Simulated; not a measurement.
Mo3Os:
```
CELL_PARAMETERS angstrom
      3.92004     0.00000     0.00000
      0.00000     3.92004     0.00000
      0.00000     0.00000     3.92004
ATOMIC_POSITIONS crystal
  Mo 0.00000 0.50000 0.50000
  Mo 0.50000 0.50000 0.00000
  Mo 0.50000 0.00000 0.50000
  Os 0.00000 0.00000 0.00000
```

Relaxed with PBEsol. Special points in fractions of this cell's reciprocal vectors: Γ (0.000, 0.000, 0.000); X (0.000, 0.500, 0.000); M (0.500, 0.500, 0.000); R (0.500, 0.500, 0.500).

List the band energies nearest the Fermi level at these points for PBEsol with spin–orbit coupling (plane waves, PAW).

In eV from the Fermi level; about four levels below and three above (degenerate sets whole), none deeper than 8.9 eV; points with the same levels are listed once.

```tsv
k	below	above
Γ	-1.38 -1.38 -1.38 -1.38 -1.09 -1.09	1.54 1.54 1.54 1.54
X	-1.15 -1.15 -0.10 -0.10	0.56 0.56 0.73 0.73
M	-1.99 -1.99 -0.86 -0.86	0.47 0.47 0.49 0.49
R	-1.13 -1.13 -1.13 -1.13 -1.03 -1.03	0.60 0.60 1.32 1.32 1.32 1.32
```

Space group Pm-3m (Cu3Au type). A made-up cell: these elements were put on the sites of a structure type; neither database checked (COD, Materials Project) lists it. COD files the formula under space group No. 223. Whether it is the stable phase at ambient conditions was not checked. The PBEsol relaxation kept the symmetry of its start; whether a distortion lowers the energy is not shown. No spin polarisation was allowed.

Potentials: the earlier of the program's two PAW sets. The files were generated under PBE; for other functionals the program regenerates the frozen cores, and for LDA and PBEsol the local potential too.
